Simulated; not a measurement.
AgBr (rock salt, space group No. 225) at seven volumes, r²SCAN in a plane-wave PAW code, scaled uniformly. One row is withheld.

```
V (Å³/atom)  P (GPa)  gap on the k-mesh (eV)
-----------  -------  ----------------------
22.020          5.48                    1.31
22.746          3.30                    1.30
23.472          1.50                    1.29
24.198          0.00                    1.29
24.924         -1.24                    1.30
25.650             ?                       ?
26.376         -3.12                    1.31
```

Question: Fit the shown pressures and predict the withheld one.

Answer: P = (3/2)B₀(x^(7/2) − x^(5/2))[1 + (3/4)(B′ − 4)(x − 1)] with x = (V₀/V)^(2/3). Least squares on the six rows gives V₀ = 24.199 Å³/atom, B₀ = 45.4 GPa, B′ = 5.23. At V = 25.650, x = 0.9619 and P = -2.27 GPa. The run itself gave -2.27 GPa.

Question: Do the same for the gap.

Answer: A parabola in y = ln(V/V₀) gives E_g = 1.29 + (0.0)y + (2)y² eV; at y = 0.0582 that is 1.30 eV. The run gave 1.30 eV.

Space group Fm-3m (rock salt). Symmetry was held in the r²SCAN relaxation; phonons on a q-mesh show no instability. No spin polarisation was allowed. Spin–orbit coupling is left out wherever it is not named.

Potentials: the later of the program's two PAW sets.
